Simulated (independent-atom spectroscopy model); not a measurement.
**X-ray reflectivity of TiO₂ / Si**

Calculated: specular X-ray reflectivity by Parratt recursion with Névot-Croce roughness and Henke factors; no beam divergence or background; θ is the grazing angle of incidence, not 2θ. Photon energy 10000 eV; layers from the top.

| layer | density (g/cm³) | thickness (nm) | roughness of its top (nm) |
| --- | --- | --- | --- |
| TiO₂ | 3.68 | 6.56 | 0.63 |
| Si | 2.33 | substrate | 0.71 |

```csv
θ (°),log₁₀ R
0.1,-0.02
0.15,-0.03
0.2,-0.47
0.25,-0.90
0.3,-1.24
0.35,-1.58
0.4,-1.94
0.45,-2.33
0.5,-2.75
0.55,-3.16
0.6,-3.41
0.65,-3.44
0.7,-3.43
0.75,-3.45
0.8,-3.53
0.85,-3.67
0.9,-3.86
0.95,-4.09
1,-4.38
1.05,-4.68
1.1,-4.91
1.15,-4.99
1.2,-4.99
1.25,-4.99
1.3,-5.03
1.35,-5.13
1.4,-5.27
1.45,-5.46
1.5,-5.69
1.55,-5.95
1.6,-6.19
1.65,-6.36
1.7,-6.44
1.75,-6.48
1.8,-6.53
1.85,-6.61
1.9,-6.73
1.95,-6.89
2,-7.10
2.05,-7.32
2.1,-7.56
2.15,-7.78
2.2,-7.94
2.25,-8.04
2.3,-8.13
2.35,-8.23
2.4,-8.35
2.45,-8.51
2.5,-8.70
2.55,-8.91
```

The reflectivity stays below one half from 0.2° on. Away from its ends the grid shows no minima deeper than 0.02 in log₁₀ R, and log₁₀ R is -8.9 at 2.55°.
